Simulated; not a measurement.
Consider the following.

Starting cell, YN (rock salt):

```xyz
4
Lattice="0.0000 4.9058 4.9058 2.4529 2.4529 4.9058 2.4529 2.4529 0.0000" Properties=species:S:1:pos:R:3 pbc="T T T"
N      0.0000     0.0000     0.0000
N      2.4529     4.9058     2.4529
Y      2.4529     2.4529     2.4529
Y      2.4529     4.9058     4.9058
```

A phonon eigenvector at X = (0.5, 0.5, 0.0) is frozen into this cell: atom i moves by Q times the vector below, so Q is the largest atomic displacement, in Å. The cell is held. (q is in reciprocal vectors of the primitive cell; the cell shown is doubled to hold the pattern.)

| atom | x | y | z |
|---|---|---|---|
| N1 | 0.000 | 0.000 | 1.000 |
| N2 | 0.000 | 0.000 | -1.000 |
| Y3 | 0.000 | 0.000 | 0.096 |
| Y4 | 0.000 | 0.000 | -0.096 |

These are PBE (plane waves to 420 eV, PAW, scalar-relativistic) values and carry that method's errors. k mesh 12×12×12 (Γ-centred), Fermi-Dirac smearing 0.05 eV. Energies are smeared free energies. YN is run without spin polarisation. YN was relaxed with its symmetry unable to fall. The zero of ΔE is the undisplaced structure.

The scan covers Q from -0.280 to 0.280 Å in 13 points.

Which space group does the distorted structure have?

P4/nmm (No. 129), lowered from Fm-3m.

What is the energy change at Q = 0.280 Å?

842 meV/cell.

What harmonic wavenumber does the curvature at Q = 0 give?

437 cm⁻¹.

(A displaced cell: forces are minus the slopes of the energy, force constants its curvatures, and phonons follow from these.)
